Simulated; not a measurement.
## How far is this TaSi5 from the hull?

The calculation used DFT PBE, scalar-relativistic, plane waves, PAW. Settings: cutoff 420 eV, Γ-centred meshes spaced at most about 0.3 Å⁻¹, and about 0.25 Å⁻¹ or finer for metals (2π included), Gaussian smearing. No spin polarisation.

Energies over the elements count from the elements' standard structures at the same level, with no fitted energy shifts.

All energies are static (0 K, no zero-point motion). Spin–orbit coupling, which can matter for Ta, is left out.

The competitors are the elements and 4 reference phases of this chemical system (from databases or known types: Ta2Si, Ta3Si, Ta5Si3, TaSi2), relaxed at the same level; other known phases may be missing.

The candidate was reached from: CeCo5 type (P6/mmm).

```
Ta Si
1.0
     4.83816    0.00000    0.00000
    -2.41908    4.18997    0.00000
     0.00000    0.00000    4.45520
Ta Si
1 5
Direct
  0.00000 0.00000 0.00000
  0.00000 0.50000 0.50000
  0.33333 0.66667 0.00000
  0.66667 0.33333 0.00000
  0.50000 0.00000 0.50000
  0.50000 0.50000 0.50000
```

The lowest competing mixture at this composition:

| phase | space group | source | share of atoms | ΔE_f (eV/atom) |
| --- | --- | --- | --- | --- |
| Si | - | element | 0.5000 | -0.0007 |
| TaSi2 | P6_422 (No. 181) | COD | 0.5000 | -0.479 |

The lowest database cell of Si (-0.0007) lies slightly below the reference, hence the non-zero entry.

**Question.** What are the hull's energy here, the candidate's formation energy and its margin?

**Answer.** The hull lies at -0.240 eV/atom, the weighted sum of the last column. The candidate has 0.537 eV/atom, which is 0.78 eV/atom above it. The candidate matches no cell in the subsets of the Crystallography Open Database and the Materials Project at hand. The margin is far too high for a likely synthesis. It has the CaCu5 type. It holds Si–Si nets (shortest 2.42 Å).
